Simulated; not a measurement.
Is this LiCo stable against decomposition?

The calculation used DFT PBE, scalar-relativistic, plane waves, PAW. All cells share a 420 eV cutoff and Γ-centred k meshes spaced about 0.3 Å⁻¹ or finer (0.25 for metals, 2π included). Spin is collinear.

Formation energies are uncorrected and refer to the elements' standard structures at the same level.

All energies are static (0 K, no zero-point motion). Another magnetic order may lie lower.

The only competitors are the elements: no database compound of this system was among the rivals.

The candidate was reached from: random cell.

Space group R-3m:H (No. 166). a = 2.467 Å, b = 2.467 Å, c = 13.164 Å, α = 90.00°, β = 90.00°, γ = 120.00°
```tsv
atom	site	symmetry	x	y	z
Li	3b	-3m	0.6667	0.3333	0.8333
Co	3a	-3m	0.0000	0.0000	0.0000
```

Question: Is it stable, and against what?

Answer: Not stable. Its formation energy is 0.120 eV/atom. The lowest competing mixture at this composition is this:

```tsv
phase	space group	source	share of atoms	ΔE_f (eV/atom)
Li	-	element	0.5000	-0.0036
Co	-	element	0.5000	-0.0005
```

The lowest database cells of Li (-0.0036) and Co (-0.0005) lie slightly below the reference, hence the non-zero entries.

The mixture lies at -0.002 eV/atom, and the candidate lies 122 meV/atom above it. The candidate matches no cell in the subsets of the Crystallography Open Database and the Materials Project at hand. It is metastable at best. Phonons aren't part of this comparison. It has the CuPt (L1_1) type. It carries parallel moments up to 1.5 μB.
